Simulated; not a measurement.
hypothetical Co (simple cubic)

```xyz
1
Lattice="2.3407 0.0000 0.0000 0.0000 2.3407 0.0000 0.0000 0.0000 2.3407" Properties=species:S:1:pos:R:3 pbc="T T T"
Co     0.0000     0.0000     0.0000
```

Equation-of-state scan: isotropic scaling of the cell above, V₀ being its volume. Symmetry pins the atoms to their sites.

These are PBE (plane waves to 420 eV, PAW, scalar-relativistic) values and carry that method's errors. k mesh 20×20×20 (Γ-centred), Fermi-Dirac smearing 0.05 eV. E stands for the smeared free energy. Co was placed on the given prototype; in this space group it isn't among the measured cells at hand, so it is a hypothetical phase, unless it forms under other conditions; the measured ambient cells at hand have space group No. 194 or 225. Co was relaxed with its symmetry unable to fall. Relaxed Co ends ferromagnetic. Other magnetic orders were not checked, so this need not be the ground state. The zero of ΔE is the relaxed starting cell.

What ΔE (kJ/mol of atoms) does the calculation give at V/V₀ = 0.900, 0.917, 0.967, 1.017, 1.050, 1.067, 1.083, 1.100?


```
V/V₀   ΔE (kJ/mol of atoms)
-----  --------------------
0.900                   6.0
0.917                   4.0
0.967                   0.6
1.017                   0.2
1.050                   1.3
1.067                   2.3
1.083                   3.4
1.100                   4.8
```

(Under strain, the slope of the energy per volume gives the stress and its curvature an elastic modulus.)
